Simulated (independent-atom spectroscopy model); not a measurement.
## Neutron scattering length density of Ho₅Tl₃

Material: Ho₅Tl₃, density 10.507 g/cm³ (from a DFT-relaxed cell). Computed from tabulated neutron scattering lengths and cross sections; absorption goes as the wavelength, and magnetic scattering is left out. The tabulated length and coherent cross section of Ho come from different measurements.

Input settings:

```yaml
task: "neutron"
elements: ["Ho", "Tl"]
counts: [5, 3]
density: 10.507   # g/cm^3
wavelength: 4.75   # A
hydrogen: "none present"
```

Wavelength 4.75 Å.

| Quantity | Value |
| --- | --- |
| Scattering length density | 3.02 × 10⁻⁶ Å⁻² |
| Critical q | 0.0123 Å⁻¹ |
| Absorption coefficient | 3.88 cm⁻¹ |
| Incoherent coefficient | 0.0107 cm⁻¹ |
| N × coherent cross section (no crystal structure) | 0.305 cm⁻¹ |
| 1/e length, absorption and incoherent | 2.57 mm |
| X-ray scattering length density at Cu Kα (rₑNΣf₁, Henke) | 60.5 × 10⁻⁶ Å⁻² |
